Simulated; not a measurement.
Rb2CuBiCl6:
```xyz
10
Lattice="0.0000 5.0603 5.0603 5.0603 0.0000 5.0603 5.0603 5.0603 0.0000" Properties=species:S:1:pos:R:3 pbc="T T T"
Rb     7.5904     7.5904     7.5904
Rb     2.5301     2.5301     2.5301
Cu     5.0603     5.0603     5.0603
Bi     0.0000     0.0000     0.0000
Cl     2.6729     5.0603     5.0603
Cl     7.4476     5.0603     5.0603
Cl     5.0603     2.6729     5.0603
Cl     5.0603     7.4476     5.0603
Cl     5.0603     5.0603     2.6729
Cl     5.0603     5.0603     7.4476
```

x, y and z are the axes in which the lattice vectors are written.

Question: Give the high-frequency dielectric tensor and the Born effective charge tensors of the independent atoms from DFPT, plane-wave PAW LDA.

Answer: 
ε∞:
```
6.04  0.00  0.00
0.00  6.04  0.00
0.00  0.00  6.04
```
Z* of atom 1 (Rb), rows: field, columns: displacement, in e:
```
1.29  0.00  0.00
0.00  1.29  0.00
0.00  0.00  1.29
```
Z* of atom 3 (Cu), rows: field, columns: displacement, in e:
```
1.53  0.00  0.00
0.00  1.53  0.00
0.00  0.00  1.53
```
Z* of atom 4 (Bi), rows: field, columns: displacement, in e:
```
4.87  0.00  0.00
0.00  4.87  0.00
0.00  0.00  4.87
```
Z* of atom 5 (Cl), rows: field, columns: displacement, in e:
```
-2.86   0.00   0.00
 0.00  -0.82   0.00
 0.00   0.00  -0.82
```

Space group Fm-3m. The workflow started from a Materials Project entry (that database holds measured and hypothetical structures alike); the Crystallography Open Database copy checked does not list it. Whether it is the stable phase at ambient conditions was not checked. The LDA relaxation kept the symmetry of its start; phonons on a q-mesh show imaginary modes (47i cm⁻¹ at Γ), so the cubic structure is a saddle point at this level. The run is not spin-polarised. Spin–orbit coupling is left out wherever it is not named.

Potentials: the later of the program's two PAW sets.
